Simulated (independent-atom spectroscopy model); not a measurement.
**Na₃VBAsO₇: electron backscattering and penetration**

Material: Na₃VBAsO₇, density 3.155 g/cm³ (from a DFT-relaxed cell). Monte Carlo simulation with 6000 electron tracks, free-atom Dirac elastic cross sections and the Joy-Luo stopping power; no straggling, secondaries or channelling.

Beam tilt 45° from the normal.

```tsv
beam (keV)	backscatter coefficient	mean exit energy / beam energy	depth holding 99 % of tracks (nm)	median deposition depth (nm)	radius holding 90 % of exits (nm)
10	0.29	0.68	800	250	540
25	0.29	0.67	3900	1200	2700
50	0.28	0.68	13000	4000	8700
```

Run: 2.2 s of CPU time on 1 thread of Intel(R) Xeon(R) Processor @ 2.60GHz (shared host), peak memory 0.87 GiB.
